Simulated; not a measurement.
**Is this Al₄NiPd₃ stable against decomposition?**

Method: DFT PBE, scalar-relativistic, plane waves, PAW. All cells share a 420 eV cutoff and Γ-centred k meshes spaced at most about 0.3 Å⁻¹ (about 0.25 or finer for metals, 2π included). No spin polarisation.

The zero of energy is the elements' standard structures at the same level; no fitted shifts are applied.

Temperature and zero-point effects are left out. A magnetic state wasn't ruled out in cells without spin, among them Al4NiPd3 Im-3m.

The competitors are the elements and 17 reference phases of this chemical system (from databases or known types, among them Al21Pd8, Al2Ni3, Al2Pd, Al3Ni, Al3Ni2, Al3Ni5, Al3Pd, Al3Pd2), relaxed at the same level; other known phases may be missing.

The candidate was reached from: Ni/Pd ordered on a cell of AlNi.

```cif
data_structure
_symmetry_space_group_name_H-M 'Im-3m'
_symmetry_Int_Tables_number 229
_cell_length_a 6.0746
_cell_length_b 6.0746
_cell_length_c 6.0746
_cell_angle_alpha 90.000
_cell_angle_beta 90.000
_cell_angle_gamma 90.000
_cell_volume 224.16
loop_
_atom_site_label
_atom_site_type_symbol
_atom_site_symmetry_multiplicity
_atom_site_Wyckoff_symbol
_atom_site_fract_x
_atom_site_fract_y
_atom_site_fract_z
_atom_site_occupancy
Al1 Al 8 c 0.25000 0.25000 0.25000 1
Ni1 Ni 2 a 0.00000 0.00000 0.00000 1
Pd1 Pd 6 b 0.00000 0.50000 0.00000 1
```

Problem. Into what would it decompose?

Solution. Its formation energy is -0.782 eV/atom. The lowest competing mixture at this composition is this:

```csv
phase,space group,source,share of atoms,ΔE_f (eV/atom)
AlNi,P4/mmm (No. 123),Materials Project,0.2500,-0.653
AlPd,P2_13 (No. 198),Materials Project,0.7500,-0.901
```

The mixture lies at -0.839 eV/atom, and the candidate lies 57 meV/atom above it. The candidate matches no cell in the subsets of the Crystallography Open Database and the Materials Project at hand. It is metastable at best. Checks: no imaginary mode on a 2×2×2 q mesh.
